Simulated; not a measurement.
Input for the program (plane-wave DFT, PAW):

```yaml
crystal:
  lattice:
    - [1.550847765, 0.8953823746, 5.1473385109]
    - [-1.550847765, 0.8953823746, 5.1473385109]
    - [0.0, -1.7907647491, 5.1473385109]
  atoms:
    - { symbol: Ru, position: [0.25246418, 0.25246418, 0.25246418] }
    - { symbol: Ru, position: [0.74753582, 0.74753582, 0.74753582] }
    - { symbol: B, position: [0.5, 0.5, 0.5] }
    - { symbol: "N", position: [0.0, 0.0, 0.0] }
basis:
  ecutwfc: 420
kpoints:
  mp_grid: { grid: [15, 15, 15] }
hamiltonian:
  xc: pbesol
scf:
  occupations: { method: gaussian, width: 0.1 }
output:
  forces: true
  stress: true
  eigenvalues: true
  populations: true
```

Command:
```bash
dft run input.yaml --threads 1 --pin off --max-ram 1331MiB --backend cpu --events-out ev --progress --plain --runs-dir out
```

Computed with DFT PBEsol, scalar-relativistic, plane waves, PAW.

Part of what the program printed, abridged (final results; tables in files aren't shown):

```
SCF 1 converged in 7 iterations: F = -12161.948762 eV  dr2 = 1.32e-8
SCF converged after 7 iterations
Free energy (F): -12161.948762 eV
Harris-Foulkes:  -12161.948762 eV  (|F-HF|=4.21e-9)
Internal energy: -12161.936775 eV  (E = F + TS)
E sigma→0 (E₀):  -12161.942769 eV
Entropy (-TS):   -0.011987 eV (-2.997 meV/atom)
Fermi energy:    18.227379 eV
--- Per-component energies (eV) ---
  E_band       = -196.518485
  E_kinetic    = 1198.559066
  E_local      = -3166.033178  (includes V_loc(G=0)·N_el)
  E_nonlocal   = 752.519787
  E_hartree    = 1035.865465
  E_xc         = -466.023090
  E_vxc        = -585.689572  (∫ρ·V_xc dr)
  E_paw        = -6997.577190  (= ΣΔE_a)
  E_vpaw       = -467.602741  (= ΣTr[D̂ρ^β])
  E_aug_tail   = -0.000355  (compensation charges beyond the density's cutoff)
  E_ewald      = -4519.796683
  E_core_change = 0.549402  (= ΣΔE_core)
  E_smearing   = -0.011987  (= −TS)
--- Forces (eV/Å), atoms counted from 1 ---
  atom   1  Ru     0.00000000     0.00000000    -0.48299091
  atom   2  Ru     0.00000000     0.00000000     0.48299091
  atom   3  B      0.00000000     0.00000000     0.00000000
  atom   4  N      0.00000000     0.00000000     0.00000000
--- Stress (GPa, compression-positive) ---
      -21.080245       0.000000       0.000000
        0.000000     -21.080245       0.000000
        0.000000       0.000000     -16.767983
  P = ⅓ Tr σ = -19.6428 GPa (-196.428 kbar)
--- Band table (eV; the first three rows and the last of 344) ---
  k-point 0: bands = ["-54.6926", "-54.6666", "-24.8896", "-24.6435", "-24.6435", "-24.6315", "-24.6140", "-24.6140", "1.8826", "9.4103", "10.2420", "12.2882", "12.2882", "15.4074", "15.5350", "15.5350", "16.3859", "16.3859", "17.4926", "17.4934", "17.4934", "18.3402", "18.3402", "19.8880"]
  k-point 1: bands = ["-54.6915", "-54.6660", "-24.8854", "-24.6527", "-24.6455", "-24.6325", "-24.6236", "-24.6165", "1.9224", "9.3645", "10.3529", "12.3205", "12.3491", "15.3937", "15.4221", "15.5212", "15.7899", "16.3160", "17.4828", "17.5370", "17.8633", "18.4837", "18.5020", "19.9542"]
  k-point 2: bands = ["-54.6883", "-54.6645", "-24.8733", "-24.6781", "-24.6511", "-24.6504", "-24.6364", "-24.6233", "2.0331", "9.2982", "10.6300", "12.4053", "12.4640", "14.8478", "15.0538", "15.4117", "15.5292", "16.3267", "17.4460", "17.5566", "18.1139", "18.8365", "18.8715", "20.3013"]
  k-point 343: bands = ["-54.6824", "-54.6751", "-24.7897", "-24.7342", "-24.6429", "-24.6373", "-24.6296", "-24.6248", "2.0420", "8.2698", "12.4918", "12.6857", "12.7664", "13.6776", "14.5805", "14.7633", "16.2699", "16.3755", "16.8327", "16.8853", "18.0049", "18.4442", "19.9871", "20.0635"]
--- Löwdin populations: 4 sites ---
  site symbol q [e]
     0     Ru     15.3921
     1     Ru     15.3921
     2      B      3.5422
     3      N      5.5763
  spilling = 0.002431 (of n_electrons = 40.000000)
```

Self-consistency was reached.

Cost: the PBEsol single point behind this (4 atoms in its input) needed 24 s on one thread (processor not recorded). The program was a development build.
